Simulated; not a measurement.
**Calculated with an electronic-structure code: CdCSe3, settings compared**

Launch command:

```bash
dft run input.yaml --threads 1 --pin off --max-ram 2560MiB --backend cpu --events-out ev --progress --plain --runs-dir out
```

Input:

```yaml
crystal:
  lattice:
    - [3.153301, 5.461676, 0.0]
    - [-3.153301, 5.461676, 0.0]
    - [-3.153301, 1.820555, 6.582891]
  atoms:
    - { symbol: Cd, position: [0.3291, 0.3418, 0.9873] }
    - { symbol: Cd, position: [0.67128, 0.65744, 0.01394] }
    - { symbol: C, position: [0.0567, 0.8866, 0.17] }
    - { symbol: C, position: [0.9424, 0.1152, 0.8271] }
    - { symbol: Se, position: [0.7651, 0.1362, 0.2603] }
    - { symbol: Se, position: [0.0987, 0.5048, 0.2603] }
    - { symbol: Se, position: [0.3965, 0.8384, 0.2603] }
    - { symbol: Se, position: [0.2303, 0.8648, 0.7413] }
    - { symbol: Se, position: [0.9049, 0.489, 0.7413] }
    - { symbol: Se, position: [0.6061, 0.1636, 0.7413] }
  symmetry: { tolerance: 0.0003 }
kpoints:
  mp_grid: { grid: [4, 4, 4], shift: [0, 0, 0] }
magnetization:
  spin_polarized: false
scf:
  occupations: { method: fermi_dirac }
hamiltonian:
  pseudopotentials: { kind: paw }
  xc: pbe
basis:
  ecutwfc: 420
output:
  forces: true
  stress: true
  eigenvalues: true
  write_density: true
  write_potential: true
  elf: true
  volumetric_format: npy
```

Origin of the cell: a known structure type with other elements, at an estimated volume, so it need not be a known compound.

The smearing width isn't typed, so it takes its default of 0.1 eV.

Output of this run (shortened):

```
Warning: the atoms were moved onto the symmetric positions of the space group found under crystal.symmetry.tolerance 3.0e-4 (fractional; no operation is sought that the atoms, as they stand i […]
Pseudopotentials: kind: paw
Pseudopotential: Cd, paw, valence charge 20, recommended cutoff 420 eV (normal), Cd.paw
Pseudopotential: C, paw, valence charge 4, recommended cutoff 420 eV (normal), C.paw
Pseudopotential: Se, paw, valence charge 16, recommended cutoff 420 eV (normal), Se.paw
Functional definition: PBE
  exchange = pbe_x(kappa = kappa, mu = beta*pi^2/3)
  correlation = pbe_c(beta = beta)
Crystal: 10 atoms, lattice volume = 226.745 Å³
Basis set: ecut = 420 eV, 4475 PW (Γ), exchange–correlation on 90×90×108 points (8 copies of the dense FFT grid, shifted against one another)
Bands: 87, of which v1, the nominal top of the filled ones, is band 72 counted from 1 (71 counted from 0)
Symmetry: 3 space group operations
[… 8 lines left out …]
Initial density: superposition of atomic densities (neutral atoms: chi_scale 0, normalization atom), corrected by the library's trained network
Functional: x = pbe(κ = 0.804, μ = 0.219515), c = pbe(β = 0.066725)
SCF iter   1: F=—  HF=-49821.669900 eV  Δρ=4.28e-3  dr2=7.98e-2  defer=24
SCF iter   2: F=—  HF=-49821.661917 eV  Δρ=2.21e-3  dr2=1.24e-2  defer=50
SCF iter   3: F=—  HF=-49821.660806 eV  Δρ=1.14e-3  dr2=6.72e-3  defer=50
SCF iter   4: F=—  HF=-49821.659803 eV  Δρ=4.54e-4  dr2=9.48e-4  defer=50
SCF iter   5: F=—  HF=-49821.659642 eV  Δρ=1.14e-4  dr2=5.45e-5  defer=50
SCF iter   6: F=—  HF=-49821.659639 eV  Δρ=2.10e-5  dr2=1.49e-6  defer=50
SCF iter   7: F=-49821.659639 eV  HF=-49821.659639 eV  Δρ=4.71e-6  dr2=7.00e-8
SCF 1 converged in 7 iterations: F = -49821.659639 eV  dr2 = 7.00e-8
SCF converged after 7 iterations
Free energy (F): -49821.659639 eV
Harris-Foulkes:  -49821.659639 eV  (|F-HF|=3.27e-8)
Internal energy: -49821.431989 eV  (E = F + TS)
E sigma→0 (E₀):  -49821.545814 eV
Entropy (-TS):   -0.227650 eV (-22.765 meV/atom)
Fermi energy:    7.704141 eV
--- Per-component energies (eV) ---
  E_band       = -3328.743209
  E_kinetic    = 1871.430619
  E_local      = -23106.337722  (includes V_loc(G=0)·N_el)
  E_nonlocal   = -3449.171703
  E_hartree    = 11138.426616
  E_xc         = -1065.399148
  E_vxc        = -1138.924408  (∫ρ·V_xc dr)
  E_paw        = -19833.237134  (= ΣΔE_a)
  E_vpaw       = 217.413371  (= ΣTr[D̂ρ^β])
  E_aug_tail   = -0.003592  (compensation charges beyond the density's cutoff)
  E_ewald      = -15377.139925
  E_smearing   = -0.227650  (= −TS)
  Σ components = -49821.659639   (vs F -49821.659639, Δ=0.00e0)
--- Forces (eV/Å), atoms counted from 1 ---
  atom   1  Cd     0.000000     0.000000    -0.008326
  atom   2  Cd    -0.000000     0.000000    -0.032757
  atom   3  C      0.000000     0.000000    -0.322470
[… 2 lines left out …]
  atom   6  Se    -0.987257     1.595841    -0.197455
  atom   7  Se    -0.888410    -1.652910    -0.197456
  atom   8  Se    -1.676999     0.018747     0.136261
  atom   9  Se     0.822264    -1.461698     0.136260
  atom  10  Se     0.854736     1.442950     0.136261
  max |Σ_I F_I| component: 5.07e-5 eV/Å
--- Stress (GPa, compression-positive) ---
       -4.635577       0.000000       0.000000
       -0.000000      -4.635577      -0.000001
       -0.000000      -0.000001      -1.144615
  P = ⅓ Tr σ = -3.4719 GPa (-34.719 kbar)
```

The same input was run again with these changes:

1. `accuracy` default → low
2. `scf.occupations.method` fermi_dirac → cold; `scf.occupations.width` default → 0.005; `scf.mixing.algorithm` default → anderson; `scf.mixing.beta` default → 0.7; `scf.mixing.ndim` default → 8
3. `basis.ecutwfc` 420 → "400 eV"
4. `crystal.lattice` scaled; `scf.max_iter` default → 60

```csv
run,end,SCF iterations,P (GPa),max force component (eV/Å),gap on mesh (eV),moment (μB),ΔE(σ→0) (meV/atom)
base,converged,7,-3.47,1.876,none,–,0
1,converged,7,-3.47,1.876,none,–,0.00
2,converged,14,-3.59,1.868,none,–,2.14
3,converged,7,-3.47,1.875,none,–,0.83
4,converged,9,174.41,10.837,none,–,–
```

Energies are compared only where functional, datasets, charge and starting cell are the same.

Not properties of the system: run 4 (a lattice far too small).

Caveats of the base run: the k mesh is coarse if the cell is a metal.

Run 3: the cutoff lies below the datasets' advice.

Time of the base run: 20 s of wall time on 1 CPU thread(s) of a shared host, from the program's own first density.
